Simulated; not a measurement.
**Question.** Each is relaxed and computed with plane-wave PAW PBE. Which is the only one with a gap?
A. Co2Si, P4/nmm (Co on 2a, Co on 2c, Si on 2c)
B. GaP, P4/nmm (Ga on 2c, P on 2a)
C. SiMo2, P4/nmm (Mo on 2a, Mo on 2c, Si on 2c)
D. PbO, P4/nmm (Pb on 2c, O on 2a)

**Answer.** D, PbO, P4/nmm (Pb on 2c, O on 2a). PbO: gap 1.80 eV (indirect); GaP: metal; SiMo2: metal; Co2Si: metal. Spin orders computed, not proven ground states: Co2Si, P4/nmm (Co on 2a, Co on 2c, Si on 2c) ferromagnetic. Constructed cells (a structure type filled with these elements, in neither database checked): GaP, P4/nmm (Ga on 2c, P on 2a); SiMo2, P4/nmm (Mo on 2a, Mo on 2c, Si on 2c); Co2Si, P4/nmm (Co on 2a, Co on 2c, Si on 2c). Not the usual ambient phase: GaP, P4/nmm (Ga on 2c, P on 2a). Relaxed far from the usual cell of the phase: PbO, P4/nmm (Pb on 2c, O on 2a). Weakly bound layers, chains or molecules computed without a dispersion correction, so cells and soft constants are ill determined: PbO, P4/nmm (Pb on 2c, O on 2a). All cells were relaxed under the symmetry of their starts (and spin orders); stability against distortions was not tested throughout. Rows with no word on spin ran without spin polarisation. Scalar-relativistic: spin–orbit coupling is off unless named, which matters more the heavier the elements.

Potentials: the later of the program's two PAW sets.
